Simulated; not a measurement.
Input file for the unnamed code:

Unnamed-code input:
```yaml
crystal:
  lattice:
    - [0.0, 2.5561368332, 2.5561368332]
    - [2.5561368332, 0.0, 2.5561368332]
    - [2.5561368332, 2.5561368332, 0.0]
  atoms:
    - { symbol: Li, position: [0.0, 0.0, 0.0] }
    - { symbol: Cl, position: [0.5, 0.5, 0.5] }
kpoints:
  mp_grid: { grid: [9, 9, 9] }
  band_path:
    path:
      - [[0.0, 0.0, 0.0], [0.5, 0.0, 0.5], [0.625, 0.25, 0.625]]  # Γ-X-U
      - [[0.375, 0.375, 0.75], [0.0, 0.0, 0.0], [0.5, 0.5, 0.5], [0.5, 0.25, 0.75], [0.5, 0.0, 0.5]]  # K-Γ-L-W-X
      - [VBM, CBM]
    npoints: 18
hamiltonian:
  xc: r2scan
  pseudopotentials: { kind: paw }
scf:
  n_extra_bands: 8
  convergence: { dr2_threshold: 0.0000000001 }
  occupations: { method: fixed }
checkpoint: { write: static.run }
output:
  forces: true
  stress: true
  eigenvalues: true
  cutoff_correction: 700 eV
  dos:
    e_range: [-15.0, 12.0]
    de: 0.05
    nscf_kmesh: { grid: [14, 14, 14] }
    projected: { site_lists: { cell: [Cl, Li] } }
```

Output (shortened):

```
Pseudopotentials: kind: paw
Pseudopotential: Li, paw, valence charge 3
Pseudopotential: Cl, paw, valence charge 7
Functional definition: r2SCAN
Crystal: 2 atoms, lattice volume = 33.403 Å³
Basis set: ecut = 500 eV, 869 PW (Γ), exchange–correlation on 108×108×108 points (64 copies of the dense FFT grid, shifted against one another)
Bands: 13, of which v1, the nominal top of the filled ones, is band 5 counted from 1 (4 counted from 0)
Symmetry: 48 space group operations
Space group: Fm-3m (ITA 225), of the structure as read, at distance tolerance 3.2e-5 Å
k-points: 35 of 729
PAW frozen core: Cl, regenerated for the run's functional
Initial wavefunctions: pseudopotential atomic-orbital guess
Eigensolver: davidson
Functional: x = r2scan, c = r2scan; τ floored in thin density (d = 2e-4 eV/Å³)
SCF iter   1: F=—  HF=-1292.771955 eV  |F-HF|=—  |Δ(HF+E_count)|=         —  Δρ=4.35e-3  dr2=2.95e-3  dr2_τ=2.25e-3  ethr=1.77e-3  ⟨swp⟩=6.1  Hψ=2497  notcnv=0  defer=196
all-band conjugate gradients solve this SCF's bands
preconditioner: auto → none
SCF iter   2: F=—  HF=-1292.793072 eV  |F-HF|=—  |Δ(HF+E_count)|=   2.11e-2  Δρ=2.06e-3  dr2=6.91e-4  dr2_τ=2.86e-5  ethr=2.95e-5  ⟨swp⟩=2.3  Hψ=968  notcnv=0  defer=199
SCF iter   3: F=—  HF=-1292.793157 eV  |F-HF|=—  |Δ(HF+E_count)|=   8.46e-5  Δρ=4.38e-4  dr2=5.05e-5  dr2_τ=1.30e-5  ethr=6.91e-6  ⟨swp⟩=3.0  Hψ=569  notcnv=0  defer=206
SCF iter   4: F=—  HF=-1292.793148 eV  |F-HF|=—  |Δ(HF+E_count)|=   8.48e-6  Δρ=2.90e-5  dr2=2.55e-7  dr2_τ=3.52e-8  ethr=5.05e-7  ⟨swp⟩=2.3  Hψ=449  notcnv=0  defer=113
SCF iter   5: F=—  HF=-1292.793149 eV  |F-HF|=—  |Δ(HF+E_count)|=   6.55e-7  Δρ=9.24e-6  dr2=6.93e-9  dr2_τ=2.29e-9  ethr=2.55e-9  ⟨swp⟩=2.0  Hψ=488  notcnv=0  defer=110
SCF iter   6: F=—  HF=-1292.793149 eV  |F-HF|=—  |Δ(HF+E_count)|=   1.54e-8  Δρ=1.19e-6  dr2=6.16e-10  dr2_τ=7.63e-11  ethr=6.93e-11  ⟨swp⟩=2.0  Hψ=520  notcnv=0  defer=110
SCF iter   7: F=-1292.793149 eV  HF=-1292.793149 eV  |F-HF|=6.82e-13  |Δ(HF+E_count)|=  6.14e-10  Δρ=1.36e-7  dr2=7.36e-12  dr2_τ=3.05e-13  ethr=1.00e-12  ⟨swp⟩=8.6  Hψ=2621  notcnv=0
SCF 1 converged in 7 iterations: F = -1292.793149 eV  dr2 = 7.36e-12
NSCF: frozen V_eff on 16 k-points
NSCF: frozen V_eff on 16 k-points
NSCF: frozen V_eff on 16 k-points
NSCF: frozen V_eff on 1 k-points
NSCF: frozen V_eff on 5 k-points
NSCF: frozen V_eff on 8 k-points
NSCF: frozen V_eff on 8 k-points
NSCF: frozen V_eff on 8 k-points
NSCF: frozen V_eff on 6 k-points
NSCF: frozen V_eff on 2 k-points
NSCF: frozen V_eff on 5 k-points
NSCF: frozen V_eff on 2 k-points
NSCF: frozen V_eff on 6 k-points
NSCF: frozen V_eff on 129 k-points
NSCF: frozen V_eff on 104 k-points
SCF converged after 7 iterations
Free energy (F): -1292.793149 eV
Harris-Foulkes:  -1292.793149 eV  (|F-HF|=6.82e-13)
Internal energy: -1292.793149 eV  (E = F + TS)
E sigma→0 (E₀):  -1292.793149 eV
Estimated correction to a cutoff of 700 eV: -0.000907 eV
Fermi energy:    1.414900 eV
--- Per-component energies (eV) ---
  E_band       = -109.987605
  E_kinetic    = 183.676619
  E_local      = -322.431024  (includes V_loc(G=0)·N_el)
  E_nonlocal   = -4.964124
  E_hartree    = 94.008032
  E_xc         = -115.520729
  E_vxc        = -150.936230  (∫ρ·V_xc dr)
  E_paw        = -688.458645  (= ΣΔE_a)
  E_vpaw       = -11.380636  (= ΣTr[D̂ρ^β])
  E_aug_tail   = -0.000078  (compensation charges beyond the density's cutoff)
  E_vtau       = 8.031834  (kinetic-family band-sum trace: ∫τ·v_τ [+ j·A + Jᵃ·Aᵃ] dr)
  E_ewald      = -438.966793
  E_core_change = -0.136407  (= ΣΔE_core)
  E_smearing   =  0.000000  (= −TS)
  E_closure    = 0.000000  (closes the sum)
  Σ components = -1292.793149   (vs F -1292.793149, Δ=0.00e0)
  [band-id]    e_kinetic+e_local+e_nonlocal+2·e_hartree+e_vxc+e_vpaw+e_augmentation_tail+e_vtau = -109.987575   (vs E_band -109.987605, Δ=2.98e-5)
--- Forces (eV/Å), atoms counted from 1 ---
  atom   1  Li     0.00000000     0.00000000     0.00000000
  atom   2  Cl     0.00000000     0.00000000     0.00000000
  max |Σ_I F_I| component: 0.0 eV/Å
--- Stress (GPa, compression-positive) ---
        0.004433       0.000000       0.000000
        0.000000       0.004433       0.000000
        0.000000       0.000000       0.004433
  P = ⅓ Tr σ = 0.0044 GPa (0.044 kbar)
  The stress holds the Pulay correction. Without it, at fixed plane waves, as pw.x and ABINIT print it: P = -0.0068 GPa
  The stress includes an estimate of the error left by incomplete SCF convergence (largest component -0.0001 GPa).
--- Band table (eV; the first three rows and the last of 35) ---
  k-point 0: bands = ["-43.2986", "-12.6074", "1.4149", "1.4149", "1.4149", "8.7053", "13.9269", "13.9269", "13.9269", "16.5180", "16.5180", "17.3132", "17.3132"]
  k-point 1: bands = ["-43.2983", "-12.5436", "0.9845", "1.3792", "1.3792", "9.0890", "13.3338", "13.9660", "13.9660", "15.3224", "15.3224", "17.6571", "19.1947"]
  k-point 2: bands = ["-43.2975", "-12.3750", "0.0452", "1.2926", "1.2926", "9.5357", "13.0856", "13.1381", "13.1381", "15.6877", "15.6877", "18.1241", "21.7597"]
  k-point 34: bands = ["-43.2950", "-11.7735", "-0.9177", "-0.5699", "0.3865", "11.5933", "12.1415", "12.2494", "13.5578", "17.9690", "18.6607", "20.5177", "21.7517"]
  band table: 13 of 13 bands, residual norms ≤ 1.0e-3 eV
```

Cost: around 5 core-seconds (rough) on shared cores.

Symmetry was held in the r²SCAN relaxation.

Potentials: the later of the program's two PAW sets.

The unnamed code is a plane-wave DFT program.
